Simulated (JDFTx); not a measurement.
System: Hg(0001) (P6/mmm bulk; lattice of mp-10861, not re-optimised at this level), 1x1 cell of 7 atoms in 5 planes, area 25.88 Å² a face, 6.4 Å between the outermost planes in a cell 22.4 Å high; k mesh 6×6×1, Fermi width 0.01 Ha, no spin polarisation. Mercury is a liquid at ambient conditions; this is a crystal of it.

Method: PBE, GBRV ultrasoft potentials, plane waves to 20/100 Ha, in JDFTx (a modified build). Vacuum. The outer atoms relax from bulk positions, keeping the cell's symmetry; the lattice is not PBE's own optimum in this code, and that strain can shift the moves by a few hundredths of an ångström. Input:

```
lattice \
  10.3305657488 -5.1652828650 0.0000000000 \
  0.0000000000 8.9465323760 0.0000000000 \
  0.0000000000 0.0000000000 42.3298651916
coords-type Lattice
ion Hg 0.0000000000 0.0000000000 -0.1421973210 1
ion Hg 0.6666666670 0.3333333330 -0.0710986610 0
ion Hg 0.3333333330 0.6666666670 -0.0710986610 0
ion Hg 0.0000000000 0.0000000000 0.0000000000 0
ion Hg 0.6666666670 0.3333333330 0.0710986610 0
ion Hg 0.3333333330 0.6666666670 0.0710986610 0
ion Hg 0.0000000000 0.0000000000 0.1421973210 1
ion-species pseudo/hg_pbe_v1.upf
elec-cutoff 20 100
elec-ex-corr gga-PBE
coulomb-interaction Slab 001
coulomb-truncation-embed 0 0 0
kpoint-folding 6 6 1
elec-smearing Fermi 0.01
lcao-params 10
elec-n-bands 56
electronic-scf nIterations 100 energyDiffThreshold 1e-07
ionic-minimize nIterations 10 energyDiffThreshold 1e-5 knormThreshold 4e-4
dump-name vac.$VAR
dump End State Ecomponents EigStats BandEigs Forces ElecDensity IonicPositions Fillings Kpoints Dtot
```

Problem. How far do the free atoms of the upper face move along the normal, and how much energy is released?

Solution. Hg (atom 7) 0.14 Å (positive: outward). The free energy falls by 0.020 eV per cell, 6 mJ/m².
